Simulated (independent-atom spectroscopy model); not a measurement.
# Microprobe k-ratios of Y₂CN₂O₂

Material: Y₂CN₂O₂, density 4.286 g/cm³ (from a DFT-relaxed cell). Simulated microprobe data: single-scattering Monte Carlo (8000 tracks, Dirac elastic cross sections, Joy-Luo stopping), k-ratios against notional pure-element standards, absorption on the way out, no fluorescence or Coster-Kronig feeding. H to Be give no line. Absorption of lines under 1 keV comes from tables that are poor there, so their k-ratios are uncertain by tens of per cent; lines near an edge of the matrix are ill-defined too.

Beam 25 keV at normal incidence, take-off angle 40°.

```
line  mass share (%)  k-ratio  k / mass fraction  escaping fraction  mean depth (nm)
Y Lα            71.2    0.669               0.94               0.64              980
C Kα             4.8  0.00697               0.14               0.02             1100
N Kα            11.2   0.0126               0.11               0.03             1100
O Kα            12.8   0.0171               0.13               0.05             1000
```

Run: 1.3 s of CPU time on 1 thread of Intel(R) Xeon(R) Processor @ 2.60GHz (shared host), peak memory 0.87 GiB. The time includes the standards where they had not yet been cached.
